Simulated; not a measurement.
Consider the following.

ZnGaNO:
```
CELL_PARAMETERS angstrom
      5.60100     0.00000     0.00000
      0.00000     6.43175     0.00000
      0.00000     0.00000     5.18699
ATOMIC_POSITIONS crystal
  Zn 0.07658 0.61499 0.00935
  Zn 0.92342 0.38501 0.50935
  Zn 0.57658 0.88501 0.00935
  Zn 0.42342 0.11499 0.50935
  Ga 0.08154 0.13422 0.99493
  Ga 0.91846 0.86578 0.49493
  Ga 0.58154 0.36578 0.99493
  Ga 0.41846 0.63422 0.49493
  O  0.07036 0.11385 0.36719
  O  0.92964 0.88615 0.86719
  O  0.57036 0.38615 0.36719
  O  0.42964 0.61385 0.86719
  N  0.09814 0.63300 0.38853
  N  0.90186 0.36700 0.88853
  N  0.59814 0.86700 0.38853
  N  0.40186 0.13300 0.88853
```

This is the r²SCAN-relaxed structure.

**Question.** All from DFT-r²SCAN with PAW potentials, unless another level is named. Predict the Bader charges.

**Answer.** Zn +1.18, Ga +1.76, O -1.33, N -1.61 e.

Space group Pna2_1. The start of the workflow was typed in or built on a structure type; neither database checked (COD, Materials Project) lists it. Whether it is the stable phase at ambient conditions was not checked. Symmetry was held in the r²SCAN relaxation; its stability against distortions is not shown here.

Potentials: the earlier of the program's two PAW sets. The files were generated under PBE; for other functionals the program regenerates the frozen cores, and for LDA and PBEsol the local potential too.
